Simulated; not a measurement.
A starting guess for GaNi₃C:

```
CELL_PARAMETERS angstrom
      3.84669     0.00000     0.00000
      0.00000     3.84669     0.00000
      0.00000     0.00000     3.84669
ATOMIC_POSITIONS crystal
  Ga 0.00000 0.00000 0.00000
  C  0.50000 0.50000 0.50000
  Ni 0.00000 0.50000 0.50000
  Ni 0.50000 0.50000 0.00000
  Ni 0.50000 0.00000 0.50000
```

Spin-polarised; directions of the starting spins, atom by atom: 0 0 ↑ ↑ ↑.

**Question.** What pressure does r²SCAN (plane waves, PAW) find here?

**Answer.** -14.3 GPa.

**Question.** Cell and atoms are relaxed under the start's symmetry. What changes?

**Answer.** The volume shrinks by 7.7 % and the energy changes by -42 meV/atom; space group Pm-3m. Structure at the end of this first relaxation, on a coarse k-mesh:
```
CELL_PARAMETERS angstrom
      3.74580     0.00000     0.00000
      0.00000     3.74580     0.00000
      0.00000     0.00000     3.74580
ATOMIC_POSITIONS crystal
  Ga 0.00000 0.00000 0.00000
  C  0.50000 0.50000 0.50000
  Ni 0.00000 0.50000 0.50000
  Ni 0.50000 0.50000 0.00000
  Ni 0.50000 0.00000 0.50000
```

The cell is a constructed one: a structure type filled with these elements; the Crystallography Open Database copy checked does not list it. Whether it is the stable phase at ambient conditions was not checked. The r²SCAN relaxation kept the symmetry of its start; its stability against distortions is not shown here. The relaxation began spin-polarised and kept only a small moment, 0.34 μB per cell; other magnetic states were not compared here.

Potentials: the later of the program's two PAW sets.
